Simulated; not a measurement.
# Si3Ni: balancing the decomposition

Theory: DFT PBE, scalar-relativistic, plane waves, PAW. Settings: cutoff 420 eV, Γ-centred meshes spaced at most about 0.3 Å⁻¹, and about 0.25 Å⁻¹ or finer for metals (2π included), Gaussian smearing. No spin polarisation.

Formation energies are uncorrected and refer to the elements' standard structures at the same level.

Temperature and zero-point effects are left out. A magnetic state wasn't ruled out in cells without spin, among them Si3Ni Fm-3m.

A trial structure of Si3Ni (reached from: Ta3Ir type (Fm-3m); relaxed: space group Fm-3m (No. 225), a = 5.974 Å) has a formation energy of 0.291 eV/atom. At its composition the lowest mixture among the elements and 6 reference phases computed alike (known compounds that weren't computed, and may change it: Si12Ni31) consists of these:

| phase | source | ΔE_f (eV/atom) |
| --- | --- | --- |
| Si (solid) | element | -0.001 |
| Si2Ni (Fm-3m) | Materials Project | -0.355 |

The lowest database cell of Si (-0.001) lies slightly below the reference, hence the non-zero entry.

**Question.** Write the balanced decomposition and find its energy per atom, per formula unit and per mole of formula units.

**Answer.** Balancing Si and Ni gives Si3Ni → Si + Si2Ni. The left side holds 4 atoms, and the products take 1/4 (Si) and 3/4 (Si2Ni) of them. The mixture therefore lies at 1/4 × (-0.001) + 3/4 × (-0.355) = -0.267 eV/atom. The reaction energy is -0.267 − (0.291) = -0.558 eV/atom. Times 4 atoms that is -2.232 eV per Si3Ni, and times 96.485 it is -215 kJ per mole of Si3Ni. Decomposition is downhill, so the trial structure is unstable against this mixture.
